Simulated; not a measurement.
**Question.** Li (fcc (Cu type), Fm-3m) is relaxed with r²SCAN+D4 in a plane-wave PAW code. What lattice parameters of the conventional cell result?

**Answer.** a = 4.371 Å.

The workflow started from a Materials Project entry (that database holds measured and hypothetical structures alike); the Crystallography Open Database files this formula in space group No. 225, but the cells were not matched. It is not the phase usual at ambient conditions (space group No. 229). The cell was relaxed with r²SCAN+D4 under the symmetry of its start; whether a distortion lowers the energy is not shown. The pairwise dispersion correction was not fitted to metals.

Potentials: the later of the program's two PAW sets.
